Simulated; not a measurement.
A surface is cut from this relaxed crystal of ScPt3:

```
CELL_PARAMETERS angstrom
4.00476 0.00000 0.00000
0.00000 4.00476 0.00000
0.00000 0.00000 4.00476
ATOMIC_POSITIONS crystal
Sc 0.00000 0.00000 0.00000
Pt 0.00000 0.50000 0.50000
Pt 0.50000 0.50000 0.00000
Pt 0.50000 0.00000 0.50000
```

Miller indices refer to the conventional cell of Pm-3m (No. 221), a = 4.005 Å, b = 4.005 Å, c = 4.005 Å, α = 90.00°, β = 90.00°, γ = 90.00°.

The (100) slab of 7 planes, 12.0 Å thick with 15 Å of vacuum as cut; outer planes Pt (top) and Pt (bottom).

The calculation used DFT PBE, scalar-relativistic, plane waves, PAW. Plane waves to 420 eV, a k mesh through Γ of 9×9×1 on the computed 14-atom cell and Gaussian smearing (0.10 eV); no spin polarisation. A dipole correction removes the field between periodic images along c.

The slab isn't stoichiometric (Sc3Pt11), so its surface energy depends on the chemical potentials; it is given with the excess atoms taken from the elements' standard states.

With the atoms at the bulk's places:

* Surface energy in the limit rich in the excess atoms' elements: 1.62 J/m²
* Work function: 5.17 eV

Q: What changes when all atoms relax?

A: The energy falls by 0.070 J/m² a face, and the largest move is 0.08 Å.

```json
{"Surface energy in the limit rich in the excess atoms' elements": "1.55 J/m²", "Work function": "5.14 eV"}
```

| plane (bottom to top) | atoms | spacing to next, bulk (Å) | relaxed (Å) | change (%) | rumpling (Å) |
| --- | --- | --- | --- | --- | --- |
| 1 | Pt2 | 2.002 | 1.900 | -5.1 | 0.000 |
| 2 | ScPt | 2.002 | 2.027 | +1.2 | 0.055 |
| 3 | Pt2 | 2.002 | 1.995 | -0.4 | 0.000 |
| 4 | ScPt | 2.002 | 1.995 | -0.4 | 0.000 |
| 5 | Pt2 | 2.002 | 2.027 | +1.2 | 0.000 |
| 6 | ScPt | 2.002 | 1.900 | -5.1 | 0.055 |
| 7 | Pt2 |  |  |  | 0.000 |

Slabs this thin can still miss converged surface energies by a few hundredths of a J/m² and work functions by about a tenth of an eV. Other terminations of this plane can be more stable.

Spin-orbit coupling is left out, which matters for the bands of heavy elements. The AuCu3 structure is a prototype's; whether ScPt3 takes it wasn't checked.

The top two spacings change in opposite senses (-5.1 and +1.2 %).

Wall time of the runs, where recorded: PBE cell relaxation (4 atoms), 8.2 s; PBE single point (2 runs, 4 to 14 atoms), 1.8 to 45 s each; PBE relaxation (14 atoms), 3.3 min. They ran on 4 threads of Arm Neoverse V1. Launch command: `dft run input.yaml --threads 4 --pin off --max-ram 10240MiB --backend cpu --events-out ev --progress --plain --runs-dir out`. This isn't a like-for-like benchmark. The hosts were shared, so the times are rough. The program was a development build.
